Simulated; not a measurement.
**AcTe in the rocksalt structure**

The computed numbers are results of PBEsol, scalar-relativistic (no spin polarisation) in a plane-wave PAW code at 600 eV, 8×8×8 k-mesh, Gaussian smearing of 0.05 eV; PAW files: the program's generated set soft_2.

```cif
data_structure
_symmetry_space_group_name_H-M 'Fm-3m'
_symmetry_Int_Tables_number 225
_cell_length_a 6.6010
_cell_length_b 6.6010
_cell_length_c 6.6010
_cell_angle_alpha 90.000
_cell_angle_beta 90.000
_cell_angle_gamma 90.000
_cell_volume 287.63
loop_
_atom_site_label
_atom_site_type_symbol
_atom_site_symmetry_multiplicity
_atom_site_Wyckoff_symbol
_atom_site_fract_x
_atom_site_fract_y
_atom_site_fract_z
_atom_site_occupancy
Ac1 Ac 4 b 0.50000 0.00000 0.00000 1
Te1 Te 4 a 0.00000 0.00000 0.00000 1
```

The cell came from substitution into a structure type; whether the compound takes it is for experiment to say.

Which orbitals carry the states at the Fermi level, and how many states are there?

Within 0.1 eV of it: Ac 6d 74 %, Ac 5f 16 % (shares among the projected shells). The density of states at the Fermi level is about 1.3 states/eV per cell, averaged over 0.3 eV.

Density of states (tetrahedra, averaged over 0.3 eV; states/eV per cell of 2 atoms; energy in eV from the Fermi level; projections on Löwdin-orthogonalised atomic orbitals, summed over sites):

```tsv
E	total	Ac 5f	Ac 6d	Te 5p	Ac 7s	Te 5s
-5.80	0.0	0.0	0.0	0.0	0.0	0.0
-5.50	0.2	0.0	0.0	0.1	0.0	0.0
-5.20	0.8	0.0	0.2	0.4	0.1	0.0
-4.90	1.7	0.1	0.4	1.0	0.3	0.0
-4.60	1.8	0.1	0.3	1.1	0.3	0.0
-4.30	1.1	0.1	0.2	0.7	0.1	0.0
-4.00	2.7	0.1	0.8	1.7	0.1	0.0
-3.70	4.7	0.1	1.1	3.2	0.0	0.0
-3.40	4.2	0.2	0.9	2.9	0.0	0.0
-3.10	2.3	0.2	0.3	1.7	0.0	0.0
-2.80	0.4	0.1	0.0	0.3	0.0	0.0
-2.50	0.0	0.0	0.0	0.0	0.0	0.0
-2.20	0.0	0.0	0.0	0.0	0.0	0.0
-1.90	0.0	0.0	0.0	0.0	0.0	0.0
-1.60	0.1	0.0	0.1	0.0	0.0	0.0
-1.30	0.3	0.0	0.3	0.0	0.0	0.0
-1.00	0.5	0.0	0.4	0.0	0.0	0.0
-0.70	0.7	0.1	0.5	0.0	0.0	0.0
-0.40	0.9	0.1	0.7	0.1	0.0	0.0
-0.10	1.2	0.2	0.9	0.1	0.0	0.0
0.20	1.3	0.2	0.9	0.1	0.0	0.0
0.50	1.5	0.3	1.0	0.1	0.0	0.0
0.80	1.4	0.3	0.9	0.1	0.1	0.0
1.10	1.6	0.3	1.0	0.1	0.1	0.0
1.40	2.3	0.4	1.5	0.1	0.1	0.1
1.70	2.6	0.5	1.5	0.1	0.2	0.1
2.00	3.3	0.7	1.7	0.1	0.4	0.1
2.30	4.2	1.0	2.1	0.2	0.5	0.1
2.60	3.1	0.8	1.5	0.2	0.2	0.1
2.90	4.3	1.4	2.0	0.3	0.2	0.1
3.20	3.2	1.3	1.3	0.2	0.1	0.0
3.50	3.3	1.7	0.9	0.1	0.2	0.0
3.80	6.0	4.1	1.1	0.2	0.2	0.1
4.10	6.2	4.7	0.9	0.1	0.2	0.0
4.40	8.0	6.1	1.1	0.1	0.2	0.1
4.70	12.7	10.6	1.0	0.2	0.2	0.3
5.00	5.4	3.6	0.6	0.5	0.2	0.2
```

With 37 valence electrons in the calculation's cell and no magnetic order, the bands, two electrons each, can't all be full or empty: band theory demands a metal. A formal count (Ac³⁺, Te²⁻) leaves 1 electron a formula unit beyond the anions' closed shells. It goes into the bands above the anion p states, which fits the metal found.

For elements this heavy, spin–orbit coupling would shift levels and gaps; it isn't included here. Spin polarisation wasn't tried.

Run time: the PBEsol single point behind this (2 atoms in its input) took 6.7 s of wall time on 4 threads of Arm Neoverse V1. Command: `dft run input.yaml --threads 4 --pin off --max-ram 4096MiB --backend cpu --events-out ev --progress --plain --runs-dir out`. The host was shared, so the time is rough. The program was a development build.
